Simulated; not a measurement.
Understanding FrBr in the zincblende structure from first principles

Level of theory: DFT, r²SCAN, scalar-relativistic, no spin polarisation; plane waves to 600 eV with PAW datasets, 6×6×6 k-mesh, Gaussian smearing of 0.05 eV. The datasets are the program's generated set soft_2.

The structure was built from a prototype; whether the compound forms in it isn't claimed.

The relaxed structure (symmetry read at 0.01 Å). It takes space group F-43m (No. 216, cubic). Conventional cell: a = 8.332 Å, b = 8.332 Å, c = 8.332 Å, α = 90.00°, β = 90.00°, γ = 90.00°. Fr (site symmetry -43m) is surrounded by 4 Br at 3.61 Å. Br (site symmetry -43m) has 4 Fr at 3.61 Å as nearest neighbours. (Neighbours are counted to 15 % beyond the shortest distance.)

Problem. Should it be a metal or an insulator?

Solution. Formal charges Fr⁺, Br⁻ balance and leave closed shells on every ion, so a band insulator is expected, and the gap is 4.21 eV.

Problem. What kind of gap is it?

Solution. It is indirect: 4.21 eV, against 4.44 eV for the smallest direct gap. Within 0.6 eV of the edges the projected states are 96 % Br 4p at the top of the valence band and 89 % Fr 7s at the bottom of the conduction band. The lowest excitation takes an electron from Br back to Fr, as in ionic insulators.

Problem. How ionic is it?

Solution. Bader charges against formal ones: Fr +0.86 (+1), Br −0.86 (−1). The cations give up 86 % of the formal charge; Bader charges stay under formal ones because the anions' density reaches into the cations' basins, though a share this high marks a strongly ionic bond.

Problem. How stiff is it, in energy terms?

Solution. B0·V0 = 7.2 GPa × 72.34 Å³ = 3.23 eV/atom sets the scale: near the minimum ΔE ≈ ½ B0 V0 x², with x = V/V0 − 1, and a pressure of 0.07 GPa squeezes the volume by about 1 %. At the ends of the curve: x = −4.0 % predicts 2.6 meV/atom and the run gives 2.9; x = +6.9 % predicts 7.8 meV/atom and the run gives 6.8. Compression costs more and expansion less than the parabola says, since the crystal stiffens as it shrinks; B0′ measures that.

Problem. Which Debye temperature follows from the elastic moduli?

Solution. K = 7.2 GPa and G = 0.5 GPa (Hill). With a density of 3.478 g/cm³ (mean mass 151.5 u, 72.30 Å³/atom), K = 7.17 and G = 0.46 GPa from the unrounded constants, v_l = √((K + 4G/3)/ρ) = 1500 m/s and v_t = √(G/ρ) = 360 m/s. The mean [(1/v_l³ + 2/v_t³)/3]^(−1/3) is 420 m/s, and θ_D = (ħ/k_B)(6π²/V)^(1/3) v_m ≈ 30 K, with V the volume an atom.

All results together:

| Property | Result |
| --- | --- |
| Volume | 72.30 Å³/atom |
| Band gap | 4.21 eV |
| Smallest direct gap | 4.44 eV |
| Bader charges | Fr 0.86; Br -0.86 e |
| Formation energy from the elements (0 K, uncorrected) | -1.83 eV/atom |
| Bulk modulus (Birch–Murnaghan) | 7.2 GPa |
| Pressure derivative B0′ | 4.9 |
| Shear modulus (Hill) | 0.5 GPa |
| Young's modulus | 1.3 GPa |
| Poisson's ratio | 0.47 |
| Elastically stable | barely (least eigenvalue 0.2 GPa), so the shear moduli are uncertain |

Semilocal functionals underestimate band gaps, commonly by a third or more. Spin–orbit coupling, which matters for such heavy elements, is left out.

Wall time of the runs with 2 atoms in the input, where recorded: r2SCAN single point (6 runs), 7.2 to 28 s each; r2SCAN elastic-constant run, 2.4 min. They ran on 2 threads (processor not recorded). This isn't a like-for-like benchmark. The program was a development build.
